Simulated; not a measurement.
An input:

Input:
```yaml
crystal:
  lattice:
    - [2.2615386517, 1.3056999494, 4.0492820033]
    - [-2.2615386517, 1.3056999494, 4.0492820033]
    - [0.0, -2.6113998987, 4.0492820033]
  atoms:
    - { symbol: Bi, position: [0.2328650046, 0.2328650046, 0.2328650046] }
    - { symbol: Bi, position: [0.7671349954, 0.7671349954, 0.7671349954] }
kpoints:
  mp_grid: { grid: [11, 11, 11] }
  band_path:
    path:
      - [[0.0, 0.0, 0.0], [0.5, 0.5, 0.5], [0.7640163795, 0.2359836205, 0.5]]  # Γ-T-H_2
      - [[0.5, -0.2359836205, 0.2359836205], [0.5, 0.0, 0.0], [0.0, 0.0, 0.0], [0.3679918102, -0.3679918102, 0.0]]  # H_0-L-Γ-S_0
      - [[0.6320081898, 0.0, 0.3679918102], [0.5, 0.0, 0.5], [0.0, 0.0, 0.0]]  # S_2-F-Γ
    npoints: 16
hamiltonian:
  xc: r2scan
  dispersion: d4
  pseudopotentials: { kind: paw }
scf:
  n_extra_bands: 8
  convergence: { dr2_threshold: 0.0000000001 }
  occupations: { method: gaussian, width: 0.1 }
checkpoint: { write: metal.run }
output:
  forces: true
  stress: true
  eigenvalues: true
  cutoff_correction: 700 eV
  dos:
    e_range: [-15.0, 12.0]
    de: 0.05
    nscf_kmesh: { grid: [17, 17, 17] }
    projected: { site_lists: { cell: [Bi] } }
```

Q: How many symmetry operations and irreducible k-points will the run report?

A: 12 operations, 146 of 1331 k-points.

Q: With a cutoff of 500 eV, how many plane waves at Γ?

A: 1833.

It took about 110 core-seconds (a rough figure) on shared server cores.

Space group R-3m (A7 (α-As type)). The cell was relaxed with r²SCAN+D4 under the symmetry of its start. The pairwise dispersion correction was not fitted to metals. Spin–orbit coupling is left out wherever it is not named.

Potentials: the later of the program's two PAW sets.

The program is a plane-wave DFT code.
